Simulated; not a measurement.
Data sheet: ZrAl3 (DFT)

ZrAl3 (Cu3Au type, space group No. 221), a = 4.1042 Å, b = 4.1042 Å, c = 4.1042 Å, α = 90.00°, β = 90.00°, γ = 90.00°.

Space group Pm-3m (No. 221), Cu3Au type; conventional cell a = 4.1042 Å, b = 4.1042 Å, c = 4.1042 Å, α = 90.00°, β = 90.00°, γ = 90.00°.

Method: PBE (plane waves, PAW). Geometry: relaxed at this level of theory. Other levels are named where they apply.

Cell and energy:

```yaml
volume_per_atom: 17.28 Å³
density: 4.14 g/cm³
Formation energy from the elements (no fitted shifts): -0.46 eV/atom
```

Electronic structure:

```yaml
electronic_character: metallic (no gap)
Density of states at the Fermi level: 0.47 states/eV per atom (mean over ±0.08 eV)
Gap with spin–orbit coupling: none (metallic)
```

Mechanics:

```yaml
Bulk modulus (Birch–Murnaghan fit): 103 GPa
Pressure derivative B′: 4.1
Elastic constants (relaxed ions, GPa): C11 = 180, C12 = 64.6, C44 = 72.9
mechanical_stability: stable (all eigenvalues of C positive)
hill_bulk_and_shear_moduli: 103 and 66.4 GPa
Young's modulus: 164 GPa
Poisson's ratio: 0.23
debye_temperature_from_the_elastic_constants: 512 K
```

Phonons:

```yaml
highest_zone_centre_frequency: 319 cm⁻¹
zone_centre_stability: no imaginary mode at Γ
dynamical_stability_on_the_path: stable (no imaginary branch)
zero_point_energy: 41.8 meV/atom
Vibrational entropy at 300 K: 25.7 J/(K·mol of atoms)
```

Charges:

```yaml
bader_charges: Zr +0.69, Al -0.23 e
```

The first step of the workflow began from a Materials Project structure, measured or hypothetical; the Crystallography Open Database copy checked does not list it. COD files the formula under space group No. 139, so this cell is another polymorph or a model. With Zr and Al taken as one species the cell has the higher symmetry Fm-3m, so it may be an ordered model of a mixed-site phase. Its standing as an ambient phase is unchecked. Symmetry was held in the PBE relaxation. The run is not spin-polarised. As this level gives no gap, shear constants depend on the k-mesh and smearing (Fermi–Dirac, 0.1 eV here). As this level gives no gap, phonon frequencies hold no LO–TO term and depend on the k-mesh and smearing (Fermi–Dirac, 0.1 eV here). The references are the lowest solids computed at this level, not always the standard phases. Spin–orbit coupling is left out wherever it is not named.

Potentials: the later of the program's two PAW sets.
